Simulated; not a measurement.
**Li5C and its competing phases**

All numbers below come from DFT PBE, scalar-relativistic, plane waves, PAW. Settings: cutoff 420 eV, Γ-centred meshes spaced at most about 0.3 Å⁻¹, and about 0.25 Å⁻¹ or finer for metals (2π included), Gaussian smearing. No spin polarisation.

Formation energies are uncorrected and refer to the elements' standard structures at the same level.

Temperature and zero-point effects are left out. In LiC6 P6/mmm an odd number of electrons in the primitive cell allows no gap without spin; a larger cell or a magnetic state could open one. The reference form of C is held partly by dispersion forces, which this level lacks.

The competitors are the elements and 3 reference phases of this chemical system (from databases or known types: LiC, LiC12, LiC6), relaxed at the same level; other known phases may be missing.

The candidate was reached from: Li5Mg type (P-6m2).

```cif
data_structure
_symmetry_space_group_name_H-M 'P 1'
_symmetry_Int_Tables_number 1
_cell_length_a 2.9036
_cell_length_b 2.9036
_cell_length_c 12.8499
_cell_angle_alpha 90.000
_cell_angle_beta 90.000
_cell_angle_gamma 120.000
_cell_volume 93.82
loop_
_atom_site_label
_atom_site_type_symbol
_atom_site_fract_x
_atom_site_fract_y
_atom_site_fract_z
_atom_site_occupancy
Li1 Li 0.66667 0.33333 0.10263 1
Li2 Li 0.00000 0.00000 0.30784 1
Li3 Li 0.66667 0.33333 0.50000 1
Li4 Li 0.00000 0.00000 0.69216 1
Li5 Li 0.66667 0.33333 0.89737 1
C1 C 0.00000 0.00000 0.00000 1
```

Question: Is it stable, and against what?

Answer: Not stable. Its formation energy is 0.513 eV/atom. The lowest competing mixture at this composition is this:

| phase | space group | source | share of atoms | ΔE_f (eV/atom) |
| --- | --- | --- | --- | --- |
| Li | - | element | 0.8056 | -0.0036 |
| LiC6 | P6/mmm (No. 191) | Materials Project | 0.1944 | -0.009 |

The lowest database cell of Li (-0.0036) lies slightly below the reference, hence the non-zero entry.

The mixture lies at -0.005 eV/atom, and the candidate lies 0.52 eV/atom above it. The candidate matches no cell in the subsets of the Crystallography Open Database and the Materials Project at hand. The margin is far too high for a likely synthesis. Shaken at random and relaxed again on a coarse mesh it fell by about 0.47 eV/atom, so it probably isn't a firm minimum.
